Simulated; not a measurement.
CdSe (P6_3mc), relaxed and computed with several functionals (plane waves, PAW).

| functional | a (Å) | c (Å) | V (Å³/atom) | gap (eV) | B₀ by P(V) fit (GPa) |
|---|---|---|---|---|---|
| LDA | 4.248 | 13.878 | 27.11 | 0.43 | 57.8 |
| HSE06 | [?] | [?] | [?] | [?] | [?] |
| PBE | 4.382 | 14.308 | 29.74 | 0.52 | 44.7 |

### Question
Complete the blanks.

### Answer

- HSE06, a (Å): 4.347
- HSE06, c (Å): 14.181
- HSE06, V (Å³/atom): 29.00
- HSE06, gap (eV): 1.50
- HSE06, B₀ by P(V) fit (GPa): 50.2

Built on a structure type that need not be the filed one of that space group: CdSe, P6_3mc (Cd on 2a, Cd on 2b, Se on 2a, Se on 2b). Not the usual ambient phase: CdSe, P6_3mc (Cd on 2a, Cd on 2b, Se on 2a, Se on 2b). All cells were relaxed under the symmetry of their starts (and spin orders); stability against distortions was not tested throughout. Scalar-relativistic: spin–orbit coupling is off unless named, which matters more the heavier the elements.

Potentials: the later of the program's two PAW sets.

The program is a plane-wave DFT code.
